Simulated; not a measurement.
hypothetical Mo (simple cubic)

```
Mo
1.0
    2.59884     0.00000     0.00000
    0.00000     2.59884     0.00000
    0.00000     0.00000     2.59884
Mo
1
Direct
  0.00000   0.00000   0.00000
```

The volume is varied about the relaxed value V₀ at fixed cell shape. Symmetry pins the atoms to their sites.

Computed with PBE (plane waves to 420 eV, PAW, scalar-relativistic). k mesh 18×18×18 (Γ-centred), Fermi-Dirac smearing 0.05 eV. Energies are smeared free energies. Compression counts positive. Mo is run without spin polarisation. Mo was placed on the given prototype; in this space group it isn't among the measured cells at hand, so it is a hypothetical phase, unless it forms under other conditions; the measured ambient cells at hand have space group No. 229. Mo was relaxed with its symmetry unable to fall. ΔE is measured from the relaxed starting cell. The last digit holds for this mesh only.

| V (Å³/atom) | ΔE (meV/atom) |
|---|---|
| 15.797 | 124.9 |
| 16.236 | withheld |
| 16.675 | 28.4 |
| 17.114 | 6.8 |
| 17.552 | 0.0 |
| 17.991 | 6.2 |
| 18.430 | 23.9 |
| 18.869 | 51.5 |
| 19.308 | 88.0 |

Task: Fit a third-order Birch-Murnaghan form (E₀, V₀, B₀, B₀′ free) to the given rows and predict ΔE at V = 16.236.

Result: Least squares on the 8 given rows: ΔE = E₀ + (9V₀B₀/16)·y²·[2 + (B₀′ − 4)y], y = (V₀/V)^(2/3) − 1, with V₀ = 17.552 Å³/atom, B₀ = 189.7 GPa (160.2 GPa = 1 eV/Å³; the term in eV is multiplied by 1000), B₀′ = 4.24, E₀ = 0.01 meV/atom; root-mean-square residual 0.04 meV/atom. At 16.236 the fit gives 66.9 meV/atom; the calculation gives 67.0 meV/atom, so the interpolation is off by -0.1 (-0.1 %). For the pressure the fit gives 17.4 GPa against the computed 17.5 GPa.

(Under strain, the slope of the energy per volume gives the stress and its curvature an elastic modulus.)
